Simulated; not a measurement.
## CmGe3 in the AuCu3-type structure

Method: PBE+U (U_eff = 4 eV on Cm 5f), scalar-relativistic; collinear spin; PAW, 420 eV, 8×8×8 k-mesh, Gaussian smearing of 0.05 eV. The datasets are the program's generated set soft_2.

```
CELL_PARAMETERS angstrom
4.37320 0.00000 0.00000
0.00000 4.37320 0.00000
0.00000 0.00000 4.37320
ATOMIC_POSITIONS crystal
Cm 0.00000 0.00000 0.00000
Ge 0.00000 0.50000 0.50000
Ge 0.50000 0.50000 0.00000
Ge 0.50000 0.00000 0.50000
```

The structure was built from a prototype; whether the compound forms in it isn't claimed.

The geometry is fixed. Moments are started on Cm in several ways. q is the propagation vector of an order in a doubled cell, in units of this cell's reciprocal vectors; doubled cells take an equivalent mesh or are counted from a ferromagnetic run in the same cell, unless said otherwise. Energies count from the first row, the state in which the cell was relaxed.

The starts:
- ferromagnetic
- no spin polarisation
- antiparallel, q = (0, 0, 1/2)
- antiparallel, q = (0, 1/2, 1/2)
- antiparallel, q = (1/2, 1/2, 1/2)

Which start ends lowest?

Lowest: antiparallel, q = (0, 0, 1/2).

```csv
start,largest typed moment (μB),ΔE (meV/atom),gap on the mesh (eV),P (GPa),final spin moments (μB)
ferromagnetic,7.52*,0.0,metal,0.0,Cm 6.84
no spin polarisation,0.00,1705.4,metal,-2.7,none
"antiparallel, q = (0, 0, 1/2)",7.00*,-5.8,metal,-0.1,"Cm 6.88, -6.88"
"antiparallel, q = (0, 1/2, 1/2)",7.00*,-3.3,metal,-0.1,"Cm 6.87, -6.87"
"antiparallel, q = (1/2, 1/2, 1/2)",7.00*,1.1,metal,0.1,"Cm 6.86, -6.86"
```

A star marks runs that didn't start from the typed moments alone: they went on from the state of an earlier run.

The next distinct energy lies only 2.5 meV/atom above the lowest at one geometry; relaxing each state, or a finer mesh, could change the order.

The program warned that a state may lie lower still than the lowest row, perhaps of another order.

The program noted a lower state or an instability beside: antiparallel, q = (1/2, 1/2, 1/2). The lower rows of the table may be what it saw.

The row without spin polarisation prices the pairing of the open shell's electrons, in one of several fillings that the shell can take under U, not a magnetic ordering energy.

Only orders that fit these small cells were tried, so the real crystal's order may be another.

These numbers lack spin–orbit coupling. Site moments are of spin, integrated over atomic spheres.

The open shells may stand above their lowest state.

Cost: 7 of the runs behind this (inputs of 4 to 8 atoms) needed 20 s to 5.4 min of wall time each (median 45 s), on 2 threads (processor not recorded). Launch command: `dft run input.yaml --threads 2 --pin off --max-ram 2662MiB --backend cpu --events-out ev --progress --plain --runs-dir out`. The program was a development build.
